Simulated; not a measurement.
# Property card for Ca

Ca:
```
Ca
1.0
    3.85248     0.00000     0.00000
   -1.92624     3.33635     0.00000
    0.00000     0.00000     6.34226
Ca
2
Cartesian
  0.00000   2.22423   1.58556
  1.92624   1.11212   4.75669
```

Space group P6_3/mmc (No. 194), hcp (Mg type); conventional cell a = b = 3.852 Å, c = 6.342 Å, α = β = 90.00°, γ = 120.00°.

Method: the unnamed program at the PBEsol level (PAW). Structure relaxed to zero pressure with the same functional. Other levels are named where they apply.

### Cell and energy

```json
{
  "volume_per_atom": "40.76 Å³",
  "density": "1.63 g/cm³"
}
```

### Electronic structure

```json
{
  "electronic_character": "metallic (no gap)",
  "Density of states at the Fermi level": "0.81 states/eV per atom (mean over ±0.08 eV)"
}
```

### Mechanics

```json
{
 "Bulk modulus (Birch–Murnaghan fit)": "18.1 GPa",
 "Pressure derivative B′": "3.3",
 "Elastic constants (relaxed ions, GPa)": "C11 = 30.2, C12 = 15.4, C13 = 7.4, C33 = 41.7, C44 = 7.2",
 "mechanical_stability": "stable (all eigenvalues of C positive)",
 "hill_bulk_and_shear_moduli": "18.0 and 8.7 GPa",
 "Young's modulus": "22.5 GPa",
 "Poisson's ratio": "0.29",
 "debye_temperature_from_the_elastic_constants": "223 K"
}
```

### Phonons

```json
{
 "highest_zone_centre_frequency": "4.64 THz",
 "zone_centre_stability": "no imaginary mode at Γ"
}
```

The measured cell (COD 9008489; 723 K, pressure taken as ambient) has 44.72 Å³ per atom; the computed volume differs by -8.9 %, which includes thermal expansion and zero-point motion, and at this size may mean another phase or pressure.

The workflow started from an entry of the Crystallography Open Database (COD, 723 K), which files this formula under 3 space groups. It is not the phase usual at ambient conditions (space group No. 225). The PBEsol relaxation kept the symmetry of its start. As this level gives no gap, shear constants depend on the k-mesh and smearing (Fermi–Dirac, 0.1 eV here). As this level gives no gap, phonon frequencies hold no LO–TO term and depend on the k-mesh and smearing (Fermi–Dirac, 0.1 eV here). Axis ratios of metals converge slowly with the k-mesh, so a and c are less sure than the volume.

Potentials: the earlier of the program's two PAW sets. The files were generated under PBE; for other functionals the program regenerates the frozen cores, and for LDA and PBEsol the local potential too.
